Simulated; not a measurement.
**Is this SbSe2 stable against decomposition?**

Level of theory: DFT PBE, scalar-relativistic, plane waves, PAW. Settings: cutoff 420 eV, Γ-centred meshes spaced at most about 0.3 Å⁻¹, and about 0.25 Å⁻¹ or finer for metals (2π included), Gaussian smearing. No spin polarisation.

The zero of energy is the elements' standard structures at the same level; no fitted shifts are applied.

These are static total energies at zero pressure. Weakly bound directions are ill-defined at this level, which has no dispersion term (SbSe2 P-3m1, Sb2Se3 Pnma). Spin–orbit coupling, which can matter for Sb, is left out. In SbSe2 P-3m1 an odd number of electrons in the primitive cell allows no gap without spin; a larger cell or a magnetic state could open one. The reference form of Se is held partly by dispersion forces, which this level lacks.

The competitors are the elements and 2 reference phases of this chemical system (from databases or known types: Sb2Se3, SbSe), relaxed at the same level; other known phases may be missing.

The candidate was reached from: TaS2 type (P-3m1).

Space group P-3m1 (No. 164). a = 3.892 Å, b = 3.892 Å, c = 6.600 Å, α = 90.00°, β = 90.00°, γ = 120.00°
```
atom  site  symmetry       x       y       z
  Sb    1a      -3m. 0.0000  0.0000  0.0000
  Se    2d       3m. 0.6667  0.3333  0.7463
```

The lowest competing mixture at this composition:

| phase | space group | source | share of atoms | ΔE_f (eV/atom) |
| --- | --- | --- | --- | --- |
| Se | - | element | 0.1667 | 0.000 |
| Sb2Se3 | Pnma (No. 62) | Materials Project | 0.8333 | -0.263 |

Question: What are the hull's energy here, the candidate's formation energy and its margin?

Answer: The hull lies at -0.219 eV/atom, the weighted sum of the last column. The candidate has -0.150 eV/atom, which is 69 meV/atom above it. The candidate matches no cell in the subsets of the Crystallography Open Database and the Materials Project at hand. It is metastable at best. Checks: no imaginary mode on a 2×2×1 q mesh. It has the cadmium iodide type.
